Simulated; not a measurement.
A plane-wave DFT run (scalar-relativistic PAW potentials unless the input names others): input and command.

```yaml
crystal:
  lattice:
    - [3.3387177293, -4.8865248134, -0.2237806685]
    - [3.3387177293, 4.8865248134, -0.2237806685]
    - [-1.9357716562, 0.0, 2.6088496574]
  atoms:
    - { symbol: Cd, position: [0.1238474527, 0.8204079542, 0.0214392238] }
    - { symbol: Cd, position: [0.8204079542, 0.1238474527, 0.0214392238] }
    - { symbol: H, position: [0.3192582229, 0.5301250608, 0.3176257848] }
    - { symbol: H, position: [0.5301250608, 0.3192582229, 0.3176257848] }
    - { symbol: O, position: [1.1085393154, 1.1085393154, 0.748530046] }
    - { symbol: O, position: [0.3589753888, 0.720407586, 0.5658439165] }
    - { symbol: O, position: [0.720407586, 0.3589753888, 0.5658439165] }
basis:
  ecutwfc: "40 Ry/bohr"
kpoints:
  mp_grid: { grid: [6, 6, 10] }
hamiltonian:
  xc: pbe
  dispersion: d3bj
scf:
  occupations: { method: gaussian, width: 0.02 }
  max_iter: 100
output:
  forces: true
  eigenvalues: true
  stress: true
relax:
  adjacent_minimum: "off"
  f_tol: 0.04
  max_steps: 70
  cell: { stress_tol: 0.2 }
```

```bash
dft run input.yaml --threads 2 --pin off --max-ram 5120MiB --backend cpu --events-out ev --progress --plain --runs-dir out
```

Task: What will the program do with this input?

Result: The program refuses it, because of a cutoff in the wrong unit (basis.ecutwfc: 420 → "40 Ry/bohr"). With the sound run's settings it is accepted.

Abridged log:
```
Error: YAML parse error: error: line 15 column 12: unknown unit factor `Ry/bohr`
  --> <input>:15:12
   |
13 |     - { symbol: O, position: [0.720407586, 0.3589753888, 0.5658439165] }
14 | basis:
15 |   ecutwfc: "40 Ry/bohr"
   |            ^ unknown unit factor `Ry/bohr`
16 | kpoints:
17 |   mp_grid: { grid: [6, 6, 10] }
   |
```